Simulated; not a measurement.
NiO (CsCl type, Pm-3m) at seven volumes, the unnamed program at the PBEsol level (PAW), scaled uniformly. One row is withheld.

```tsv
V (Å³/atom)	P (GPa)
7.576	26.14
7.826	15.93
8.076	7.30
8.326	0.00
8.575	-6.17
8.825	-11.40
9.075	?
```

Task: Fit the shown pressures and predict the withheld one.

Result: P = (3/2)B₀(x^(7/2) − x^(5/2))[1 + (3/4)(B′ − 4)(x − 1)] with x = (V₀/V)^(2/3). Least squares on the six rows gives V₀ = 8.326 Å³/atom, B₀ = 223 GPa, B′ = 4.53. At V = 9.075, x = 0.9442 and P = -15.81 GPa. The run itself gave -15.81 GPa.

A made-up cell: these elements were put on the sites of a structure type; neither database checked (COD, Materials Project) lists it. It is not the phase usual at ambient conditions (space group No. 225). The cell was relaxed with PBEsol under the symmetry of its start, as lowered by the spin order. At this level the phase is mechanically unstable. Magnetic state: antiferromagnetic, chosen from 3 collinear starts compared on coarse meshes (ties went to the first, and starts can fall back to one state), not a proven ground state. No Hubbard U is applied.

Potentials: the earlier of the program's two PAW sets. The files were generated under PBE; for other functionals the program regenerates the frozen cores, and for LDA and PBEsol the local potential too.
